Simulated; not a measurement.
Input:

Input:
```yaml
crystal:
  lattice:
    - [0.0, 4.0099744612, 4.0099744612]
    - [4.0099744612, 0.0, 4.0099744612]
    - [4.0099744612, 4.0099744612, 0.0]
  atoms:
    - { symbol: K, position: [0.75, 0.75, 0.75] }
    - { symbol: K, position: [0.25, 0.25, 0.25] }
    - { symbol: Li, position: [0.5, 0.5, 0.5] }
    - { symbol: Rh, position: [0.0, 0.0, 0.0] }
    - { symbol: F, position: [0.7526776081, 0.2473223919, 0.2473223919] }
    - { symbol: F, position: [0.2473223919, 0.7526776081, 0.7526776081] }
    - { symbol: F, position: [0.2473223919, 0.7526776081, 0.2473223919] }
    - { symbol: F, position: [0.7526776081, 0.2473223919, 0.7526776081] }
    - { symbol: F, position: [0.2473223919, 0.2473223919, 0.7526776081] }
    - { symbol: F, position: [0.7526776081, 0.7526776081, 0.2473223919] }
kpoints:
  mp_grid: { grid: [6, 6, 6] }
  band_path:
    path:
      - [[0.0, 0.0, 0.0], [0.5, 0.0, 0.5], [0.625, 0.25, 0.625]]  # Γ-X-U
      - [[0.375, 0.375, 0.75], [0.0, 0.0, 0.0], [0.5, 0.5, 0.5], [0.5, 0.25, 0.75], [0.5, 0.0, 0.5]]  # K-Γ-L-W-X
      - [VBM, CBM]
    npoints: 18
hamiltonian:
  xc: r2scan
  pseudopotentials: { kind: paw }
scf:
  n_extra_bands: 20
  convergence: { dr2_threshold: 0.0000000001 }
  occupations: { method: fixed }
checkpoint: { write: static.run }
output:
  forces: true
  stress: true
  eigenvalues: true
  cutoff_correction: 700 eV
  dos:
    e_range: [-15.0, 12.0]
    de: 0.05
    nscf_kmesh: { grid: [9, 9, 9] }
    projected: { site_lists: { cell: [F, K, Li, Rh] } }
```

Output (shortened):

```
Pseudopotential: K, paw, valence charge 9
Pseudopotential: Li, paw, valence charge 3
Pseudopotential: Rh, paw, valence charge 17
Pseudopotential: F, paw, valence charge 7
Functional definition: r2SCAN
Crystal: 10 atoms, lattice volume = 128.960 Å³
Basis set: ecut = 500 eV, 3287 PW (Γ), exchange–correlation on 180×180×180 points (64 copies of the dense FFT grid, shifted against one another)
Bands: 60, of which v1, the nominal top of the filled ones, is band 40 counted from 1 (39 counted from 0)
Symmetry: 48 space group operations
Space group: Fm-3m (ITA 225), of the structure as read, at distance tolerance 5.1e-5 Å
k-points: 16 of 216
SCF iter   1: F=—  HF=-14573.178381 eV  |F-HF|=—  |Δ(HF+E_count)|=         —  Δρ=1.34e-2  dr2=2.17e-1  dr2_τ=3.97e-1  ethr=1.77e-3  ⟨swp⟩=5.0  Hψ=3143  notcnv=0  defer=287
preconditioner: auto → Resta (q_TF=auto, 2.520 Å⁻¹)
SCF iter   2: F=—  HF=-14573.317363 eV  |F-HF|=—  |Δ(HF+E_count)|=   1.39e-1  Δρ=5.95e-3  dr2=1.83e-2  dr2_τ=9.64e-3  ethr=2.72e-4  ⟨swp⟩=2.1  Hψ=1620  notcnv=0  defer=288
SCF iter   3: F=—  HF=-14573.315021 eV  |F-HF|=—  |Δ(HF+E_count)|=   2.34e-3  Δρ=2.74e-3  dr2=4.20e-3  dr2_τ=6.61e-4  ethr=2.28e-5  ⟨swp⟩=2.0  Hψ=1412  notcnv=0  defer=288
SCF iter   4: F=—  HF=-14573.314657 eV  |F-HF|=—  |Δ(HF+E_count)|=   3.63e-4  Δρ=5.13e-4  dr2=1.16e-4  dr2_τ=3.11e-5  ethr=5.25e-6  ⟨swp⟩=2.1  Hψ=1180  notcnv=0  defer=288
SCF iter   5: F=—  HF=-14573.314674 eV  |F-HF|=—  |Δ(HF+E_count)|=   1.63e-5  Δρ=7.49e-5  dr2=6.81e-6  dr2_τ=1.35e-6  ethr=1.45e-7  ⟨swp⟩=2.3  Hψ=1245  notcnv=0  defer=287
SCF iter   6: F=—  HF=-14573.314825 eV  |F-HF|=—  |Δ(HF+E_count)|=   1.51e-4  Δρ=2.05e-5  dr2=5.20e-7  dr2_τ=8.60e-8  ethr=8.51e-9  ⟨swp⟩=2.0  Hψ=1433  notcnv=0  defer=216
SCF iter   7: F=—  HF=-14573.314825 eV  |F-HF|=—  |Δ(HF+E_count)|=   2.36e-7  Δρ=5.48e-6  dr2=2.95e-8  dr2_τ=7.00e-9  ethr=6.50e-10  ⟨swp⟩=2.0  Hψ=1317  notcnv=0  defer=216
SCF iter   8: F=—  HF=-14573.314825 eV  |F-HF|=—  |Δ(HF+E_count)|=   1.55e-8  Δρ=7.99e-7  dr2=6.95e-10  dr2_τ=7.88e-11  ethr=3.69e-11  ⟨swp⟩=2.0  Hψ=1189  notcnv=0  defer=216
SCF iter   9: F=-14573.314825 eV  HF=-14573.314825 eV  |F-HF|=3.64e-12  |Δ(HF+E_count)|=  3.71e-10  Δρ=9.03e-8  dr2=1.16e-11  dr2_τ=1.07e-12  ethr=1.00e-12  ⟨swp⟩=13.6  Hψ=6195  notcnv=0
SCF 1 converged in 9 iterations: F = -14573.314825 eV  dr2 = 1.16e-11
NSCF: frozen V_eff on 16 k-points
NSCF: frozen V_eff on 16 k-points
NSCF: frozen V_eff on 16 k-points
NSCF: frozen V_eff on 6 k-points
NSCF: frozen V_eff on 3 k-points
NSCF: frozen V_eff on 3 k-points
NSCF: frozen V_eff on 3 k-points
NSCF: frozen V_eff on 129 k-points
NSCF: frozen V_eff on 35 k-points
SCF converged after 9 iterations
Free energy (F): -14573.314825 eV
Harris-Foulkes:  -14573.314825 eV  (|F-HF|=3.64e-12)
Internal energy: -14573.314825 eV  (E = F + TS)
E sigma→0 (E₀):  -14573.314825 eV
Estimated correction to a cutoff of 700 eV: -0.045391 eV
Fermi energy:    5.202899 eV
--- Per-component energies (eV) ---
  E_band       = -816.476071
  E_kinetic    = 2351.124518
  E_local      = -7379.397758  (includes V_loc(G=0)·N_el)
  E_nonlocal   = 786.040538
  E_hartree    = 2742.895804
  E_xc         = -971.628310
  E_vxc        = -1398.456492  (∫ρ·V_xc dr)
  E_paw        = -6419.781434  (= ΣΔE_a)
  E_vpaw       = -756.289376  (= ΣTr[D̂ρ^β])
  E_aug_tail   = 0.006827  (compensation charges beyond the density's cutoff)
  E_vtau       = 94.704136  (kinetic-family band-sum trace: ∫τ·v_τ [+ j·A + Jᵃ·Aᵃ] dr)
  E_ewald      = -5681.624333
  E_core_change = -0.950679  (= ΣΔE_core)
  E_smearing   =  0.000000  (= −TS)
  E_closure    =  0.000000  (closes the sum)
  Σ components = -14573.314825   (vs F -14573.314825, Δ=0.00e0)
  [band-id]    e_kinetic+e_local+e_nonlocal+2·e_hartree+e_vxc+e_vpaw+e_augmentation_tail+e_vtau = -816.475997   (vs E_band -816.476071, Δ=7.42e-5)
--- Forces (eV/Å), atoms counted from 1 ---
  atom   1  K      0.00000000     0.00000000     0.00000000
  atom   2  K      0.00000000     0.00000000     0.00000000
  atom   3  Li     0.00000000     0.00000000     0.00000000
  atom   4  Rh     0.00000000     0.00000000     0.00000000
  atom   5  F      0.00041980     0.00000000     0.00000000
  atom   6  F     -0.00041980     0.00000000     0.00000000
  atom   7  F      0.00000000     0.00041980     0.00000000
  atom   8  F      0.00000000    -0.00041980     0.00000000
  atom   9  F      0.00000000     0.00000000     0.00041980
  atom  10  F      0.00000000     0.00000000    -0.00041980
  max |Σ_I F_I| component: 2.49e-18 eV/Å
--- Stress (GPa, compression-positive) ---
        0.006728       0.000000       0.000000
        0.000000       0.006728       0.000000
        0.000000       0.000000       0.006728
  P = ⅓ Tr σ = 0.0067 GPa (0.067 kbar)
--- Band table (eV; the first three rows and the last of 16) ---
  k-point 0: bands = ["-75.3272", "-42.4082", "-42.4082", "-42.4082", "-39.6424", "-23.8442", "-23.7862", "-18.7752", "-18.3475", "-18.3475", "-18.3183", "-18.3183", "-18.3183", "-6.7504", "-6.7504", "-6.7504", "-6.5637", "-6.5637", "-6.5637", "-0.9521", …
  k-point 1: bands = ["-75.3272", "-42.4082", "-42.4081", "-42.4081", "-39.6424", "-23.8389", "-23.7888", "-18.7579", "-18.3837", "-18.3837", "-18.3488", "-18.2826", "-18.2826", "-6.7283", "-6.7283", "-6.7017", "-6.5661", "-6.5661", "-6.5432", "-0.8699", …
  k-point 2: bands = ["-75.3272", "-42.4082", "-42.4082", "-42.4082", "-39.6424", "-23.8254", "-23.7966", "-18.7125", "-18.4206", "-18.4187", "-18.4187", "-18.2486", "-18.2486", "-6.6747", "-6.6747", "-6.5955", "-6.5802", "-6.5802", "-6.5080", "-0.7759", …
  k-point 15: bands = ["-75.3271", "-42.4082", "-42.4082", "-42.4082", "-39.6424", "-23.8123", "-23.8031", "-18.6570", "-18.5378", "-18.3866", "-18.3286", "-18.3198", "-18.2731", "-6.6213", "-6.6107", "-6.5810", "-6.5489", "-6.5058", "-6.4808", "-1.1215", …
```

Cost: around 2.2 core-minutes (rough) on shared cores.

The first step of the workflow began from a Materials Project structure, measured or hypothetical; the Crystallography Open Database copy checked does not list it. Its standing as an ambient phase is unchecked. The cell was relaxed with r²SCAN under the symmetry of its start; its stability against distortions is not shown here. No spin polarisation was allowed. Scalar-relativistic: spin–orbit coupling is off unless named, which matters more the heavier the elements.

Potentials: the later of the program's two PAW sets.

The program is a plane-wave DFT code.
